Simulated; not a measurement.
A starting guess for MgTe:

```xyz
4
Lattice="4.5236 0.0000 0.0000 -2.2618 3.9176 0.0000 0.0000 0.0000 7.4087" Properties=species:S:1:pos:R:3 pbc="T T T"
Mg     2.2618     1.3059     0.0000
Mg     0.0000     2.6117     3.7043
Te     2.2618     1.3059     4.6319
Te     0.0000     2.6117     0.9276
```

Q: What pressure and largest force component does PBEsol (plane waves, PAW) find here?

A: 0.6 GPa and 0.01 eV/Å.

Q: Cell and atoms are relaxed under the start's symmetry. What changes?

A: The volume grows by 1.7 % and the energy changes by -1 meV/atom; space group P6_3mc. Structure at the end of this first relaxation, on a coarse k-mesh:
```xyz
4
Lattice="4.5605 0.0000 0.0000 -2.2803 3.9495 0.0000 0.0000 0.0000 7.4165" Properties=species:S:1:pos:R:3 pbc="T T T"
Mg     2.2803     1.3165     0.0069
Mg     0.0000     2.6330     3.7152
Te     2.2803     1.3165     4.6299
Te     0.0000     2.6330     0.9216
```

The cell was relaxed with PBEsol under the symmetry of its start. Scalar-relativistic: spin–orbit coupling is off unless named, which matters more the heavier the elements.

Potentials: the later of the program's two PAW sets.
